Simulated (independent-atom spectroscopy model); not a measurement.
# Angle-resolved photoemission from 0.35 nm GaN on MgO

Model calculation of the angle-resolved photoelectron peak ratio of a uniform film on a substrate, with effective attenuation lengths from TPP-2M inelastic mean free paths (nominal band gaps) corrected for elastic scattering by the single-scattering albedo, Dirac-Hartree-Slater cross sections, magic-angle geometry in the dipole approximation. Angles are from the surface normal. Film GaN (5.63 g/cm³) on MgO (3.58 g/cm³), photon energy 1486.7 eV, peaks Ga 2p3/2 (film) and Mg 1s (substrate).

Attenuation lengths: 0.738 nm for the film peak in the film, 0.473 nm for the substrate peak in the film and 0.545 nm in the substrate.

The ratio is R = R∞·[1 − exp(−d/(L_f cos θ))]/exp(−d/(L_s cos θ)), with L_f and L_s the first two lengths and R∞ = 1.907 the ratio of the bulk signals, which holds the third.

| emission angle (°) | film/substrate ratio |
| --- | --- |
| 0 | 1.51 |
| 10 | 1.54 |
| 20 | 1.66 |
| 30 | 1.89 |
| 40 | 2.31 |
| 45 | 2.65 |
| 50 | 3.15 |
| 55 | 3.90 |
